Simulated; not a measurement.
Cu3Sn (space group P6_3/mmc)

```
CELL_PARAMETERS angstrom
      5.48113     0.00000     0.00000
     -2.74057     4.74680     0.00000
      0.00000     0.00000     4.25397
ATOMIC_POSITIONS crystal
  Cu 0.15570 0.84430 0.75000
  Cu 0.84430 0.15570 0.25000
  Cu 0.31139 0.15570 0.25000
  Cu 0.68861 0.84430 0.75000
  Cu 0.15570 0.31139 0.75000
  Cu 0.84430 0.68861 0.25000
  Sn 0.33333 0.66667 0.25000
  Sn 0.66667 0.33333 0.75000
```

The slice is a (-1 1 0 0) plane (indices of the conventional cell) through the point (0.844, 0.689, 0.250) (fractional), spanned by u = [001] and v = [110] in vectors of this cell: u (4.25 Å) and v (5.48 Å, at 90° to u). It covers one period; positions are fractions (u, v).

The numbers are results of PBEsol (plane waves to 420 eV, PAW, scalar-relativistic), not measurements. k mesh 10×10×11. These are valence fields of a PAW run, semicore shells included where kept as valence: close to a nucleus they are smooth pseudo fields. Cu3Sn is run without spin polarisation. Cu3Sn was relaxed with its symmetry unable to fall. This structure of Cu3Sn comes from the Materials Project and wasn't matched to a measured cell, so whether it has been observed is unchecked.

Three fields on this plane, each scaled to ten steps between its own extremes (0 low, 9 high; the total valence density on a logarithmic scale, the potential cut 8 eV below its top; x marks points blanked near nuclei; v = 0 in the bottom row):

Map A
```
|xxxxxx03789999998730xxxxx|
|xxxxxx14899999999841xxxxx|
|xxxxxx26899888899862xxxxx|
|xxxxx1478876666788741xxxx|
|xxxx036876655556678630xxx|
|00012577655xxxx5567752100|
|0112467755xxxxxx557764211|
|2234567655xxxxxx556765432|
|2234567655xxxxxx556765432|
|1112467755xxxxxx557764211|
|00012577655xxxx5567752100|
|xxx01368766555566786310xx|
|xxxxx1478876666788741xxxx|
|xxxxxx26899888899862xxxxx|
|xxxxxx14899999999841xxxxx|
|xxxxxx03789999998730xxxxx|
|xxxxxx03677777777630xxxxx|
|xxxxxx03566555566530xxxxx|
|xxxxxx13554322345531xxxxx|
|xxxxxx14432111123441xxxxx|
|xxxxx134310xxxx013431xxxx|
|xxxx024310xxxxxx013420xxx|
|001124420xxxxxxxx02442110|
|223344320xxxxxxxx02344332|
|223344310xxxxxxxx01344332|
|001124420xxxxxxxx02442110|
|xxxx124310xxxxxx013421xxx|
|xxxxx134310xxxx013431xxxx|
|xxxxxx24431100113442xxxxx|
|xxxxxx13554322345531xxxxx|
|xxxxxx03566555566530xxxxx|
|xxxxxx03677777777630xxxxx|
```

Map B
```
|xxxxxx47899888899874xxxxx|
|xxxxxx57887777778875xxxxx|
|xxxxxx67776544567776xxxxx|
|xxxxx5676531001356765xxxx|
|xxxx567652000000256765xxx|
|44567775300xxxx0035777654|
|7888887510xxxxxx015788888|
|9999987400xxxxxx004789999|
|9999987400xxxxxx004789999|
|8888887510xxxxxx015788888|
|44577875300xxxx0035787754|
|xxx25776420000002467752xx|
|xxxxx5676531001356765xxxx|
|xxxxxx67766544566776xxxxx|
|xxxxxx57887766778875xxxxx|
|xxxxxx47899888899874xxxxx|
|xxxxxx37999999999973xxxxx|
|xxxxxx47999988999974xxxxx|
|xxxxxx58998877889985xxxxx|
|xxxxxx78887655678887xxxxx|
|xxxxx688864xxxx468886xxxx|
|xxxx688875xxxxxx578886xxx|
|345789986xxxxxxxx68998754|
|778899986xxxxxxxx68999887|
|778899986xxxxxxxx68999887|
|445789986xxxxxxxx68998754|
|xxxx688874xxxxxx478886xxx|
|xxxxx688864xxxx468886xxxx|
|xxxxxx78887655678887xxxxx|
|xxxxxx58998877889985xxxxx|
|xxxxxx47999988999974xxxxx|
|xxxxxx37999999999973xxxxx|
```

Map C
```
|xxxxxx74222233222247xxxxx|
|xxxxxx63323333332336xxxxx|
|xxxxxx53334455443335xxxxx|
|xxxxx5333456776543335xxxx|
|xxxx533346799997643335xxx|
|65432223579xxxx9753222345|
|2111012358xxxxxx853210111|
|0000002369xxxxxx963200000|
|0000002369xxxxxx963200000|
|2111012358xxxxxx853210111|
|55432223579xxxx9753222345|
|xxx75333467999976433357xx|
|xxxxx5333456776543335xxxx|
|xxxxxx53334555543335xxxxx|
|xxxxxx63333344333336xxxxx|
|xxxxxx74222333322247xxxxx|
|xxxxxx74222222222247xxxxx|
|xxxxxx73222233222237xxxxx|
|xxxxxx63223344332236xxxxx|
|xxxxxx43334566543334xxxxx|
|xxxxx533356xxxx653335xxxx|
|xxxx532246xxxxxx642235xxx|
|776432235xxxxxxxx53223467|
|443221135xxxxxxxx53112234|
|443221135xxxxxxxx53112234|
|775432235xxxxxxxx53223457|
|xxxx532246xxxxxx642235xxx|
|xxxxx533356xxxx653335xxxx|
|xxxxxx43334566543334xxxxx|
|xxxxxx63223344332236xxxxx|
|xxxxxx63222233222236xxxxx|
|xxxxxx74222222222247xxxxx|
```

Task: Assign the maps to these fields: electron localisation function (ELF); valence electron density; electrostatic potential energy of an electron, from the cell's mean.

Result: A is the electron localisation function (ELF); B is the electrostatic potential energy of an electron, from the cell's mean; C is the valence electron density.
